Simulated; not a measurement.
Here is the system:

AlCo:
```
AlCo
1.0
    0.00000     2.91144     2.91144
    2.91144     0.00000     2.91144
    2.91144     2.91144     0.00000
Al Co
2 2
Direct
  0.25000   0.25000   0.25000
  0.00000   0.00000   0.00000
  0.50000   0.50000   0.50000
  0.75000   0.75000   0.75000
```
The run is spin-polarised.

This is the PBE-relaxed structure.

**Question.** All from plane-wave PAW PBE, unless another level is named. Predict the magnetic order.

**Answer.** ferromagnetic.

Space group Fd-3m. A made-up cell: these elements were put on the sites of a structure type; neither database checked (COD, Materials Project) lists it. Its standing as an ambient phase is unchecked. The cell was relaxed with PBE under the symmetry of its start; its stability against distortions is not shown here. Magnetic state: ferromagnetic, chosen from 4 collinear starts compared on coarse meshes (ties went to the first, and starts can fall back to one state), not a proven ground state.

Potentials: the later of the program's two PAW sets.
